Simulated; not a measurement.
C:
```xyz
3
Lattice="2.5924 0.0000 0.0000 -1.2962 2.2450 0.0000 0.0000 0.0000 2.7830" Properties=species:S:1:pos:R:3 pbc="T T T"
C      1.2962     0.0000     0.0000
C     -0.6481     1.1225     1.8553
C      0.6481     1.1225     0.9277
```

Relaxed with PBEsol. Independent-particle spectrum: no excitons, no local fields, no scissors shift; 0.1 eV broadening; ε₁ of the summed bands alone.

Tabulate the dielectric function from PBEsol in a plane-wave PAW code.



```tsv
E (eV)	ε₁ xx	ε₂ xx	ε₁ zz	ε₂ zz
0.0	8.27	0.00	8.62	0.00
0.4	8.29	0.00	8.64	0.00
0.8	8.34	0.00	8.69	0.00
1.2	8.43	0.00	8.78	0.00
1.6	8.56	0.00	8.90	0.00
2.0	8.74	0.00	9.08	0.00
2.4	8.98	0.00	9.30	0.00
2.8	9.29	0.00	9.58	0.00
3.2	9.69	0.00	9.94	0.00
3.6	10.22	0.00	10.39	0.00
4.0	10.96	0.00	10.97	0.00
4.4	12.28	0.03	11.73	0.00
4.8	13.46	1.51	12.82	0.04
5.2	14.06	2.24	14.28	0.38
5.6	15.73	2.84	16.11	0.90
6.0	19.72	5.65	19.21	2.29
6.4	19.73	13.63	22.39	5.94
6.8	13.58	15.98	23.77	11.41
7.2	10.99	19.57	23.03	20.33
7.6	0.94	17.26	13.47	25.79
8.0	3.28	12.14	12.32	24.36
8.4	2.85	13.88	2.86	35.25
8.8	1.99	14.65	-8.31	24.88
9.2	-0.83	12.82	-9.81	17.72
9.6	-0.96	11.23	-8.55	13.02
10.0	-1.01	11.08	-6.78	10.66
10.4	-2.02	10.18	-6.97	10.65
10.8	-2.50	9.38	-7.19	8.85
11.2	-3.49	8.92	-7.01	7.19
11.6	-3.90	7.01	-6.35	5.85
12.0	-3.37	6.10	-5.60	5.13
```

From ε at 5.5 eV (xx: 15.18 + 2.65i), find n, k, the normal reflectivity and the absorption coefficient.

n = 3.91, k = 0.339, R = 35 %, α = 2kE/ħc = 190000 cm⁻¹.

With all bands, ε∞ without local fields is 8.44 (xx = yy), 8.88 (zz). DFPT, with local fields, gives 8.26 (xx = yy), 8.73 (zz).

Space group P6_222. The start of the workflow was typed in or built on a structure type; neither database checked (COD, Materials Project) lists it. It is not the phase usual at ambient conditions (space group No. 194, 227). The cell was relaxed with PBEsol under the symmetry of its start; phonons on a q-mesh show no instability.

Potentials: the earlier of the program's two PAW sets. The files were generated under PBE; for other functionals the program regenerates the frozen cores, and for LDA and PBEsol the local potential too.
